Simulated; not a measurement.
Ti$_{3}$C$_{2}$:
```
CELL_PARAMETERS angstrom
      3.07566     0.00000     0.00000
     -1.53783     2.66360     0.00000
      0.00000     0.00000    36.00000
ATOMIC_POSITIONS crystal
  Ti 0.33333 0.66667 0.43498
  C  0.66667 0.33333 0.46395
  Ti 0.00000 0.00000 0.50000
  C  0.33333 0.66667 0.53605
  Ti 0.66667 0.33333 0.56502
```
The run is spin-polarised; directions of the spins, atom by atom: ↑ 0 0 0 ↓.
The layer is periodic in x and y and isolated along z.

In-plane strain on the r²SCAN+D4-relaxed layer, atoms relaxed; the unnamed program at the r²SCAN+D4 level (PAW). Strained cells keep their symmetry and size, so buckling under compression is not allowed; words on stability below refer to the unstrained layer.

| strain x / y (%) | ΔE (meV/atom) | tension xx (N/m) | tension yy (N/m) | thickness (Å) |
|---|---|---|---|---|
| -4 / -4 | 56.2 | -14.89 | -14.89 | 4.84 |
| -2 / -2 | 13.5 | -6.87 | -6.87 | 4.76 |
| -1 / 0 | ___ | ___ | ___ | ___ |
| 0 / 0 | 0.0 | 0.00 | 0.00 | 4.68 |
| 1 / 0 | 1.3 | 2.60 | 0.42 | 4.66 |
| 2 / 2 | 11.5 | 5.52 | 5.52 | 4.60 |
| 4 / 4 | ___ | ___ | ___ | ___ |

Q: Complete the blanks.

A: 
- -1 / 0, ΔE (meV/atom): 1.4
- -1 / 0, tension xx (N/m): -2.79
- -1 / 0, tension yy (N/m): -0.45
- -1 / 0, thickness (Å): 4.70
- 4 / 4, ΔE (meV/atom): 45.5
- 4 / 4, tension xx (N/m): 10.46
- 4 / 4, tension yy (N/m): 10.46
- 4 / 4, thickness (Å): 4.53

Space group P-3m1 (M3X2 MXene-type). The layer was typed in or built on a layer type; whether it exists free-standing was not checked. Symmetry was held in the r²SCAN+D4 relaxation, as lowered by the spin order; whether a distortion lowers the energy is not shown. The final state is antiferromagnetic, chosen from 4 collinear starts compared on coarse meshes (ties went to the first, and starts can fall back to one state), not a proven ground state. Other orbital occupations within this spin state were not tried.

Potentials: the later of the program's two PAW sets.
